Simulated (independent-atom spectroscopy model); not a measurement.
Calculated: angle-resolved photoelectron peak ratio of a uniform film on a substrate, with effective attenuation lengths from TPP-2M inelastic mean free paths (nominal band gaps) corrected for elastic scattering by the single-scattering albedo, Dirac-Hartree-Slater cross sections, magic-angle geometry in the dipole approximation. Angles are from the surface normal. Film Ni (8.27 g/cm³) on SrTiO₃ (5.12 g/cm³), photon energy 1486.7 eV, peaks Ni 2p3/2 (film) and O 1s (substrate).

Attenuation lengths: 0.852 nm for the film peak in the film, 1.20 nm for the substrate peak in the film and 1.58 nm in the substrate.

Task: The model is R = R∞·[1 − exp(−d/(L_f cos θ))]/exp(−d/(L_s cos θ)), with L_f and L_s the lengths of the film and substrate peaks in the film, and R∞ = 4.406 the ratio of the two bulk signals. How thick is the film?

```csv
emission angle (°),film/substrate ratio
0,15.7
10,16.1
20,17.5
30,20.3
40,25.9
45,30.7
50,38.1
55,50.4
```

Result: d = 1.7 nm. At normal emission 1 − exp(−d/L_f) = 0.864 and exp(−d/L_s) = 0.243, which gives R ≈ 15.7.
